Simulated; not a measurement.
CdS:
```cif
data_Cd4S4
_chemical_formula_sum 'S4 Cd4'
_space_group_name_H-M_alt 'F-43m'
_space_group_IT_number 216
_space_group_name_Hall 'F -4 2 3'
_cell_length_a 5.82435
_cell_length_b 5.82435
_cell_length_c 5.82435
_cell_angle_alpha 90.000
_cell_angle_beta 90.000
_cell_angle_gamma 90.000
loop_
_atom_site_label
_atom_site_type_symbol
_atom_site_symmetry_multiplicity
_atom_site_Wyckoff_symbol
_atom_site_fract_x
_atom_site_fract_y
_atom_site_fract_z
_atom_site_occupancy
S1 S 4 c 0.25000 0.25000 0.25000 1
Cd1 Cd 4 a 0.00000 0.00000 0.00000 1
```
(The calculation used a cell of 2 atoms; values per cell refer to that cell.)

This is the PBEsol-relaxed structure.

All from DFT-PBEsol with PAW potentials, unless another level is named. Estimate the largest static χ(2) component.

40 pm/V.

Next, the electronic dielectric constant ε∞ (DFPT)?

6.43.

The cell was relaxed with PBEsol under the symmetry of its start. Spin–orbit coupling is left out wherever it is not named.

Potentials: the later of the program's two PAW sets.
